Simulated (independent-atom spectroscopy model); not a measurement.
Neutron scattering length density of TbSe

Material: TbSe, density 8.351 g/cm³ (from a cell in the Crystallography Open Database). Calculated from tabulated bound coherent scattering lengths (real part) and cross sections, with absorption scaled as 1/v; nuclear scattering only.

Wavelength 2.5 Å.

| Item | Value |
| --- | --- |
| Scattering length density | 3.24 × 10⁻⁶ Å⁻² |
| Critical q | 0.0128 Å⁻¹ |
| Absorption coefficient | 1.03 cm⁻¹ |
| Incoherent coefficient | 0.00685 cm⁻¹ |
| N × coherent cross section (no crystal structure) | 0.313 cm⁻¹ |
| 1/e length, absorption and incoherent | 9.63 mm |
| X-ray scattering length density at Cu Kα (rₑNΣf₁, Henke) | 53.0 × 10⁻⁶ Å⁻² |
